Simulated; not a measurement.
C:
```cif
data_C12
_chemical_formula_sum 'C12'
_space_group_name_H-M_alt 'P43212'
_space_group_IT_number 96
_space_group_name_Hall 'P 4nw 2abw'
_cell_length_a 3.79556
_cell_length_b 3.79556
_cell_length_c 4.67220
_cell_angle_alpha 90.000
_cell_angle_beta 90.000
_cell_angle_gamma 90.000
loop_
_atom_site_label
_atom_site_type_symbol
_atom_site_symmetry_multiplicity
_atom_site_Wyckoff_symbol
_atom_site_fract_x
_atom_site_fract_y
_atom_site_fract_z
_atom_site_occupancy
C1 C 4 a 0.42396 0.42396 0.00000 1
C2 C 8 b 0.33295 0.12114 0.21637 1
```

Relaxed at zero pressure with r²SCAN (plane waves, PAW).

### Question
The volume is lowered by 9 % and shape and atoms relax at that volume. What pressure results, and how do the axes share the change?

### Answer
46.2 GPa; a -2.8 %, b -2.8 %, c -3.6 %; the energy rises by 67 meV/atom.

### Question
The gap sampled on the k-mesh is 5.38 eV before. And after?

### Answer
5.51 eV.

### Question
Give the new structure.

### Answer

Space group P4₃2₁2 (No. 96); a = b = 3.688 Å, c = 4.503 Å, α = β = γ = 90.00°

| atom | site | symmetry | x | y | z |
|---|---|---|---|---|---|
| C | 4a | ..2 | 0.4236 | 0.4236 | 0.0000 |
| C | 8b | 1 | 0.3330 | 0.1205 | 0.2204 |

The phase is kept; no other phase was compared at this pressure.

Space group P4_32_12. The start of the workflow was typed in or built on a structure type; neither database checked (COD, Materials Project) lists it. It is not the phase usual at ambient conditions (space group No. 194, 227). The r²SCAN relaxation kept the symmetry of its start; whether a distortion lowers the energy is not shown.

Potentials: the later of the program's two PAW sets.
